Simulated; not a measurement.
As:
```xyz
2
Lattice="1.8800 1.0854 3.3290 -1.8800 1.0854 3.3290 0.0000 -2.1708 3.3290" Properties=species:S:1:pos:R:3 pbc="T T T"
As     0.0000     0.0000     2.3024
As     0.0000     0.0000     7.6847
```

Relaxed with LDA. Special points in fractions of this cell's reciprocal vectors: Γ (0.000, 0.000, 0.000); T (0.500, 0.500, 0.500); H2 (0.762, 0.238, 0.500); H0 (0.500, -0.238, 0.238); L (0.500, 0.000, 0.000); S0 (0.369, -0.369, 0.000); S2 (0.631, 0.000, 0.369); F (0.500, 0.000, 0.500).

List the band energies nearest the Fermi level at these points for LDA in a plane-wave PAW code.

In eV from the Fermi level; about four levels below and three above (degenerate sets whole), none deeper than 8.9 eV; points with the same levels are listed once.

| k | below | above |
|---|---|---|
| Γ | -5.60 -2.44 -2.15 -2.15 | 2.12 3.14 3.14 |
| T | -1.78 -1.78 -0.72 | 0.28 0.28 1.52 |
| H2 | -6.16 -5.89 -1.07 | 0.96 5.46 5.56 |
| L | -2.63 -2.43 -0.38 -0.33 | 0.20 0.81 9.46 |
| S0 | -6.52 -3.81 -3.63 | 3.31 3.70 5.10 |
| F | -6.52 -4.49 -4.42 | 1.51 5.77 6.75 |

Space group R-3m (A7 (α-As type)). The LDA relaxation kept the symmetry of its start. Spin–orbit coupling is left out wherever it is not named.

Potentials: the later of the program's two PAW sets.
